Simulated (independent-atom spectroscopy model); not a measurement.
Model calculation of the specular X-ray reflectivity by Parratt recursion with Névot-Croce roughness and Henke factors; no beam divergence or background; θ is the grazing angle of incidence, not 2θ. Photon energy 8047.8 eV (λ = 1.5406 Å).

Q: A film of InP lies on Si (density 2.33 g/cm³, roughness 0.95 nm). What thickness, density and surface roughness give this curve?

(θ (°), log₁₀ R): (0.100, -0.03), (0.150, -0.04), (0.200, -0.07), (0.250, -0.14), (0.300, -0.33), (0.350, -0.90), (0.400, -1.79), (0.450, -1.59), (0.500, -1.70), (0.550, -2.16), (0.600, -2.69), (0.650, -2.51), (0.700, -2.45), (0.750, -2.66), (0.800, -3.09), (0.850, -3.29), (0.900, -3.13), (0.950, -3.13), (1.000, -3.33), (1.050, -3.65), (1.100, -3.76), (1.150, -3.67), (1.200, -3.69), (1.250, -3.85), (1.300, -4.08), (1.350, -4.17), (1.400, -4.14), (1.450, -4.17), (1.500, -4.30), (1.550, -4.46), (1.600, -4.55), (1.650, -4.56), (1.700, -4.61), (1.750, -4.71), (1.800, -4.83), (1.850, -4.91), (1.900, -4.96), (1.950, -5.01), (2.000, -5.10), (2.050, -5.20)

A: The curve was made with thickness 17.1 nm, density 4.78 g/cm³ and roughness 0.42 nm. In a fit the fringe spacing fixes the thickness, the fringe contrast, and the critical angle where the film's is the higher one, the density, and the decay at high angle the roughness. Three successive clear minima on this grid, from 0.85° to 1.35°, give λ/(2Δsin θ) ≈ 18 nm without a refraction correction.
